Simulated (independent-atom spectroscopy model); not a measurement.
# X-ray reflectivity of Ni / Ir / Ru / SrTiO₃

Model calculation of the specular X-ray reflectivity by Parratt recursion with Névot-Croce roughness and Henke factors; no beam divergence or background; θ is the grazing angle of incidence, not 2θ. Photon energy 8047.8 eV; layers from the top.

| layer | density (g/cm³) | thickness (nm) | roughness of its top (nm) |
| --- | --- | --- | --- |
| Ni | 7.68 | 5.25 | 0.63 |
| Ir | 19.7 | 46.7 | 0.97 |
| Ru | 11.18 | 8.29 | 0.67 |
| SrTiO₃ | 5.12 | substrate | 0.81 |

| θ (°) | log₁₀ R |
| --- | --- |
| 0.07 | 0.00 |
| 0.09 | -0.01 |
| 0.11 | -0.01 |
| 0.13 | -0.01 |
| 0.15 | -0.01 |
| 0.17 | -0.01 |
| 0.19 | -0.01 |
| 0.21 | -0.01 |
| 0.23 | -0.02 |
| 0.25 | -0.02 |
| 0.27 | -0.02 |
| 0.29 | -0.02 |
| 0.31 | -0.03 |
| 0.33 | -0.03 |
| 0.35 | -0.04 |
| 0.37 | -0.05 |
| 0.39 | -0.05 |
| 0.41 | -0.06 |
| 0.43 | -0.08 |
| 0.45 | -0.10 |
| 0.47 | -0.13 |
| 0.49 | -0.17 |
| 0.51 | -0.24 |
| 0.53 | -0.34 |
| 0.55 | -0.53 |
| 0.57 | -0.84 |
| 0.59 | -1.18 |
| 0.61 | -1.42 |
| 0.63 | -1.68 |
| 0.65 | -1.68 |
| 0.67 | -1.85 |
| 0.69 | -1.87 |
| 0.71 | -1.77 |
| 0.73 | -2.00 |
| 0.75 | -1.90 |
| 0.77 | -1.84 |
| 0.79 | -2.07 |
| 0.81 | -2.02 |
| 0.83 | -1.97 |
| 0.85 | -2.13 |

The reflectivity stays below one half from 0.53° on. Away from its ends the grid shows 3 minima deeper than 0.02 in log₁₀ R, and log₁₀ R is -2.1 at 0.85°. Above the critical angle this step would barely resolve the fastest fringes.
